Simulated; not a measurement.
Q: Each is relaxed and computed with DFT-PBE with PAW potentials. Which is the only metal?
A) Si3Ge, P-4m2 (Si on 2g, Si on 1a, Ge on 1c)
B) SiGe, CsCl type
C) CdSiN2, R-3m (Cd on 3a, Si on 3b, N on 6c)
D) SiC, 6H polytype

A: B, SiGe, CsCl type. SiGe: metal; Si3Ge: gap 0.39 eV (indirect); SiC: gap 2.02 eV (indirect); CdSiN2: gap 0.97 eV (indirect). Constructed cells (a structure type filled with these elements, in neither database checked): SiGe, CsCl type. Typed or built starts, not in the databases checked: Si3Ge, P-4m2 (Si on 2g, Si on 1a, Ge on 1c); CdSiN2, R-3m (Cd on 3a, Si on 3b, N on 6c). All cells were relaxed under the symmetry of their starts (and spin orders); stability against distortions was not tested throughout. Scalar-relativistic: spin–orbit coupling is off unless named, which matters more the heavier the elements.

Potentials: the earlier of the program's two PAW sets.
